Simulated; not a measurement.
With PBE (plane waves, PAW), InIr3N in the anti-perovskite structure (Pm-3m) relaxes to a = 4.160 Å. In has 12 nearest neighbours from 2.94 Å (cuboctahedral); N has 6 nearest neighbours from 2.08 Å (octahedral). Against the elements it lies at 0.57 eV/atom, with no fitted shifts.

Electronic character: metallic (no gap). Gap from PBE with spin–orbit coupling: none (metallic). The magnetic state found is non-magnetic (starting moments vanished).

An equation-of-state fit gives a bulk modulus of 237 GPa.

The start of the workflow was typed in or built on a structure type; neither database checked (COD, Materials Project) lists it. Whether it is the stable phase at ambient conditions was not checked. Symmetry was held in the PBE relaxation; whether a distortion lowers the energy is not shown. The workflow began spin-polarised and lost its moments. The volume moved by 16 % from the start of the relaxation. Its formation energy is positive at this level, so the cell may be metastable or incomplete. The references are the lowest solids computed at this level, not always the standard phases (solids in place of the gases). Spin–orbit coupling is left out wherever it is not named.

Potentials: the earlier of the program's two PAW sets.
